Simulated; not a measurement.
# Strain response of Pt₃Pb

Theory: DFT PBEsol, scalar-relativistic, plane waves, PAW. Settings: 420 eV cutoff, 14×14×14 k-mesh, Gaussian smearing of 0.10 eV, no spin polarisation.

Starting point, cell and atoms relaxed:

```
CELL_PARAMETERS angstrom
4.06790 0.00000 0.00000
0.00000 4.06790 0.00000
0.00000 0.00000 4.06790
ATOMIC_POSITIONS crystal
Pt 0.00000 0.50000 0.50000
Pt 0.50000 0.00000 0.50000
Pt 0.50000 0.50000 0.00000
Pb 0.00000 0.00000 0.00000
```

Deformation: all cell vectors scaled alike, the atoms relaxed, all within the symmetry that the strain leaves. Energies are extrapolated to zero smearing.

Spin–orbit coupling is left out, which can shift energies with elements as heavy as these.

| strain (%) | ΔE (meV/atom) | a (Å) | b (Å) | c (Å) |
| --- | --- | --- | --- | --- |
| -3.0 | 99.8 | 3.946 | 3.946 | 3.946 |
| -2.0 | 42.4 | 3.987 | 3.987 | 3.987 |
| -1.0 | 10.1 | 4.027 | 4.027 | 4.027 |
| +0.0 | 0.0 | 4.068 | 4.068 | 4.068 |
| +1.0 | 9.2 | 4.109 | 4.109 | 4.109 |
| +2.0 | 35.1 | 4.149 | 4.149 | 4.149 |
| +3.0 | 75.6 | 4.190 | 4.190 | 4.190 |

Task: What stiffness (1/V) d²E/dε² at zero strain does a cubic fit over all points give?

Result: A cubic fit gives (1/V) d²E/dε² = 1857 GPa at zero strain (nine times the bulk modulus at fixed shape).

Time and hardware: 7 of the runs behind this (PBEsol single point; inputs of 4 atoms) took 15 to 16 s of wall time each (median 15 s), on one thread of Arm Neoverse V1. Launch command: `dft run input.yaml --threads 1 --pin off --max-ram 2560MiB --backend cpu --events-out ev --progress --plain --runs-dir out`. The hosts were shared, so the times are rough. The program was a development build.
